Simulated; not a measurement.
A distorted cell of Mg2Ge (anti-fluorite):

```yaml
crystal:
  lattice:
    - [0.00000, 3.21059, 3.21059]
    - [3.21059, 0.00000, 3.21059]
    - [3.21059, 3.21059, 0.00000]
  atoms:
    - { symbol: Ge, position: [0.00000, 0.00000, 0.00000] }
    - { symbol: Mg, position: [0.32164, 0.32164, 0.17836] }
    - { symbol: Mg, position: [0.75000, 0.75000, 0.75000] }
```

Method: PBE (plane waves to 420 eV, PAW, scalar-relativistic). k mesh 7×7×7 (Γ-centred), Fermi-Dirac smearing 0.05 eV. Energies are smeared free energies. Stress and pressure are positive under compression. As the smearing reaches across the gap at some points, energies and forces of such displacements shift with the k mesh and the smearing. Mg2Ge was relaxed with its symmetry unable to fall.

### Question
Predict the force on every atom, in eV/Å.

### Answer
| atom | Fx | Fy | Fz |
|---|---|---|---|
| Ge1 | 0.000 | 0.000 | 0.985 |
| Mg2 | 0.000 | 0.000 | -1.912 |
| Mg3 | 0.000 | 0.000 | 0.927 |

### Question
What is the stress tensor (GPa)?

### Answer
```
    1.4     -2.3      0.0
   -2.3      1.4      0.0
    0.0      0.0      4.1
```
The pressure, a third of the trace, is 2.3 GPa.

### Question
In it atom 2 sits (0.000, 0.000, 0.460) Å away from its relaxed site. What is its energy relative to the relaxed cell?

### Answer
425 meV/cell.

(A displaced cell: forces are minus the slopes of the energy, force constants its curvatures, and phonons follow from these.)
